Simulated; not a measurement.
Given:

Sc₂C:
```
Sc2C
1.0
    3.57571     0.00000     0.00000
    0.00000     3.57571     0.00000
    0.00000     0.00000     6.41392
Sc C
4 2
Direct
  0.00000   0.00000   0.00000
  0.50000   0.50000   0.00000
  0.50000   0.00000   0.37529
  0.00000   0.50000   0.62471
  0.50000   0.00000   0.73052
  0.00000   0.50000   0.26948
```

This is the LDA-relaxed structure.

Problem. All from plane-wave PAW LDA, unless another level is named. Give the highest zone-centre frequency.

Solution. 437 cm^-1.

Problem. Give the bulk modulus (Birch–Murnaghan fit).

Solution. 124 GPa.

Space group P4/nmm. The cell is a constructed one: a structure type filled with these elements; neither database checked (COD, Materials Project) lists it. Whether it is the stable phase at ambient conditions was not checked. The cell was relaxed with LDA under the symmetry of its start. At this level the phase is dynamically unstable (imaginary phonons). No spin polarisation was allowed. As this level gives no gap, phonon frequencies hold no LO–TO term and depend on the k-mesh and smearing (Fermi–Dirac, 0.1 eV here).

Potentials: the earlier of the program's two PAW sets. The files were generated under PBE; for other functionals the program regenerates the frozen cores, and for LDA and PBEsol the local potential too.
